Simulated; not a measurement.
Te₃As₂:
```
Te3As2
1.0
    7.48578     2.03566     0.00000
   -7.48578     2.03566     0.00000
   -1.02646     0.00000    10.07847
Te As
6 4
Cartesian
 -7.15823   2.03566   2.88241
  6.13177   2.03566   7.19606
  3.87245   2.03566   3.38421
 -4.89892   2.03566   6.69426
 -1.97886   2.03566   0.32020
  0.95239   2.03566   9.75827
  1.41589   2.03566   4.41431
 -2.44236   2.03566   5.66416
 -4.55377   2.03566   1.41685
  3.52730   2.03566   8.66162
```

Relaxed with PBE. Special points in fractions of this cell's reciprocal vectors: Γ (0.000, 0.000, 0.000); C (0.269, 0.269, 0.000); C2 (-0.269, 0.731, 0.000); Y2 (-0.500, 0.500, 0.000); M2 (-0.500, 0.500, 0.500); D (-0.266, 0.734, 0.500); D2 (0.266, 0.266, 0.500); A (0.000, 0.000, 0.500); L2 (0.000, 0.500, 0.500); V2 (0.000, 0.500, 0.000).

Task: List the band energies nearest the valence-band maximum at these points for PBE in a plane-wave PAW code.

Result: In eV from the valence-band maximum; about four levels below and three above (degenerate sets whole), none deeper than 8.9 eV; points with the same levels are listed once.

```csv
k,below,above
Γ,-0.59 -0.51 -0.50 -0.40,1.02 1.24 1.71
C,-1.11 -1.08 -0.96 -0.35,0.87 1.75 2.02
Y2,-0.71 -0.68 -0.53 -0.48,0.59 0.85 1.53
M2,-0.56 -0.37 -0.23 -0.16,0.44 0.62 1.04
D,-0.99 -0.81 -0.66 -0.64,1.10 1.16 1.52
A,-0.58 -0.41 -0.20 -0.19,0.72 0.86 1.22
L2,-1.07 -0.78 -0.78 -0.35,1.01 1.14 1.56
V2,-1.11 -1.03 -0.71 -0.62,1.13 1.49 1.75
```

Space group C2/m. The workflow started from a Materials Project entry (that database holds measured and hypothetical structures alike); the Crystallography Open Database files this formula in space group No. 12, but the cells were not matched. Its standing as an ambient phase is unchecked. The cell was relaxed with PBE under the symmetry of its start; whether a distortion lowers the energy is not shown. A crystal of weakly bound chains computed without a dispersion correction: the cell and the soft elastic constants depend strongly on that. Spin–orbit coupling is left out wherever it is not named.

Potentials: the earlier of the program's two PAW sets.
